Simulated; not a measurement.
Starting cell, Ti2GeC (space group P6_3/mmc):

```yaml
crystal:
  lattice:
    - [6.05931, 0.00000, 0.00000]
    - [-1.51483, 2.62376, 0.00000]
    - [0.00000, 0.00000, 12.76253]
  atoms:
    - { symbol: Ti, position: [0.33333, 0.33333, 0.58945] }
    - { symbol: Ti, position: [0.83333, 0.33333, 0.58945] }
    - { symbol: Ti, position: [0.16667, 0.66667, 0.41055] }
    - { symbol: Ti, position: [0.66667, 0.66667, 0.41055] }
    - { symbol: Ti, position: [0.16667, 0.66667, 0.08945] }
    - { symbol: Ti, position: [0.66667, 0.66667, 0.08945] }
    - { symbol: Ti, position: [0.33333, 0.33333, 0.91055] }
    - { symbol: Ti, position: [0.83333, 0.33333, 0.91055] }
    - { symbol: Ge, position: [0.33333, 0.33333, 0.25000] }
    - { symbol: Ge, position: [0.83333, 0.33333, 0.25000] }
    - { symbol: Ge, position: [0.16667, 0.66667, 0.75000] }
    - { symbol: Ge, position: [0.66667, 0.66667, 0.75000] }
    - { symbol: C, position: [0.00000, 0.00000, 0.50000] }
    - { symbol: C, position: [0.50000, 0.00000, 0.50000] }
    - { symbol: C, position: [0.00000, 0.00000, 0.00000] }
    - { symbol: C, position: [0.50000, 0.00000, 0.00000] }
```

The atoms are displaced by Q × the pattern below (from a DFPT mode at M = (0.5, 0.0, 0.0), largest move 1; Q in Å), at fixed cell. (q is in reciprocal vectors of the primitive cell; the cell shown is doubled to hold the pattern.)

```tsv
atom	x	y	z
Ti1	-0.500	0.866	0.000
Ti2	0.500	-0.866	0.000
Ti3	-0.500	0.866	0.000
Ti4	0.500	-0.866	0.000
Ti5	0.500	-0.866	0.000
Ti6	-0.500	0.866	0.000
Ti7	0.500	-0.866	0.000
Ti8	-0.500	0.866	0.000
```

Atoms not listed stay in place.

These are LDA (plane waves to 420 eV, PAW, scalar-relativistic) values and carry that method's errors. k mesh 9×18×4 (Γ-centred), Fermi-Dirac smearing 0.05 eV. Energies are smeared free energies. With partly filled bands, energies and forces of such displacements shift with the k mesh and the smearing. This structure of Ti2GeC comes from the Materials Project and wasn't matched to a measured cell, so whether it has been observed is unchecked. Ti2GeC is run without spin polarisation. Ti2GeC was relaxed with its symmetry unable to fall. The zero of ΔE is the undisplaced structure. The last digit holds for this mesh only.

```
Q (Å)    ΔE (meV/cell)
-------  -------------
-0.2800         3900.0
-0.2333       withheld
-0.1867         1716.7
-0.1400          962.3
-0.0933          427.3
-0.0467          107.1
0.0000             0.0
0.0467           107.1
0.0933           427.3
0.1400           962.3
0.1867          1716.7
0.2333        withheld
0.2800          3900.0
```

### Question
Fit an even polynomial form (powers 2, 4, 6) to the given rows and predict ΔE at Q = -0.2333.

### Answer
Least squares on the 11 given rows: ΔE = (48990)·Q² + (5473)·Q⁴ + (52870)·Q⁶, in meV/cell with Q in Å; root-mean-square residual 0.27 meV/cell. At -0.2333 the fit gives 2691.2 meV/cell; the calculation gives 2694.8 meV/cell, so the prediction is off by -3.6 (-0.1 %). Most of this miss comes from the rounding of Q to four decimals in the table, not from the polynomial form; the Q⁴ and Q⁶ coefficients are also sensitive to that rounding. The quadratic term alone would give 2666.5 meV/cell.

(For displaced atoms, the force is minus the slope of the energy, and its curvature is a force constant, which sets phonon frequencies.)
